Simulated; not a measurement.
All numbers below come from DFT PBE, scalar-relativistic, plane waves, PAW. Settings: cutoff 420 eV, Γ-centred meshes spaced at most about 0.3 Å⁻¹, and about 0.25 Å⁻¹ or finer for metals (2π included), Gaussian smearing. No spin polarisation in the final relaxations.

All energies are static (0 K, no zero-point motion). All come from trial cells, and lower structures may exist.

Question: These unrelaxed guesses for TaNiGe are each relaxed within their symmetry. Order them by the energy at which they end, lowest first.
A.

```xyz
3
Lattice="2.8728 0.0000 0.0000 0.0000 2.8728 0.0000 0.0000 0.0000 5.3244" Properties=species:S:1:pos:R:3 pbc="T T T"
Ta    0.0000    0.0000    2.6622
Ni    1.4364    1.4364    2.6622
Ge    0.0000    0.0000    0.0000
```

B.

```xyz
3
Lattice="2.5764 -2.7420 0.0000 2.5764 2.7420 0.0000 0.0000 0.0000 3.9069" Properties=species:S:1:pos:R:3 pbc="T T T"
Ta    2.5764    0.0000    1.9535
Ni    0.0000    0.0000    0.0000
Ge    0.0000    0.0000    1.9535
```

Answer: B (ends in P4/mmm, 0 meV/atom), A (ends in P4/mmm, 14 meV/atom). Even the lowest end lies +0.70 eV/atom against the elements.

For metals, differences of a few meV/atom aren't resolved. Spin–orbit coupling, which can matter for Ta, is left out. Trial moments died out on the coarse mesh in P4/mmm; another magnetic start might hold. Cells relaxed within their symmetry can be saddle points. Some types were kept out of the candidates beforehand, so the set may lack a known form.

Wall time of the runs with 3 atoms in the input, where recorded: PBE single point (2 runs), 8.2 to 11 s each; PBE cell relaxation (2 runs), 46 to 76 s each. They ran on one thread of Arm Neoverse V1. Launch command: `dft run input.yaml --threads 1 --pin off --max-ram 2560MiB --backend cpu --events-out ev --progress --plain --runs-dir out`. Each time covers all that its run computed. The hosts were shared, and the program was a development build.
